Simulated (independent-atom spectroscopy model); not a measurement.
Calculated for a thin film: kinematic factor at the mean atomic weight, Rutherford cross section in the laboratory frame with L'Ecuyer screening, area = atoms × cross section. Energy loss, isotope splitting and nuclear resonances are left out, resolution is ideal, and atoms about as light as the ion give no peak. Conditions: 2 MeV ⁴He ions, scattering angle 120°.

**Question.** Which composition gives this spectrum?

```
energy (keV)  relative intensity
        1300                 2.4
        1866               100.0
```

In this model the signal per atom, relative to the largest, is 0.0396 for the peak at 1300, 1.00 for the peak at 1866.

A. Yb₅Si₃
B. YbSi
C. Yb₃Si₅
D. Yb₈Si₁₁

**Answer.** A. Assignments: 1300 Si, 1866 Yb. Intensity over signal per atom gives Si 2.4/0.0396 ≈ 60, Yb 100.0/1.00 ≈ 100, in the ratio 3 : 5.
